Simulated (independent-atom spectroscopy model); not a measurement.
Computed as the mass-weighted sum of elemental attenuation coefficients from the Elam tables. Densities come from database cells, mostly DFT-relaxed, and some compounds are hypothetical. Photon energy 59.54 keV.

**Question.** Order these materials by μ/ρ (cm²/g), smallest first.
A. NiPH₆NO₅ (2.752 g/cm³)
B. YVFe₁₁H (7.431 g/cm³)
C. Sc₆Al₁₆Pd₇ (5.023 g/cm³)
D. RbB₆H₆ (1.613 g/cm³)
E. Mg₂Sc₃VS₈ (2.742 g/cm³)
F. K₃GeS₃ (2.393 g/cm³)

**Answer.** E (0.5237), A (0.6395), F (0.8992), B (1.478), D (1.741), C (3.055).
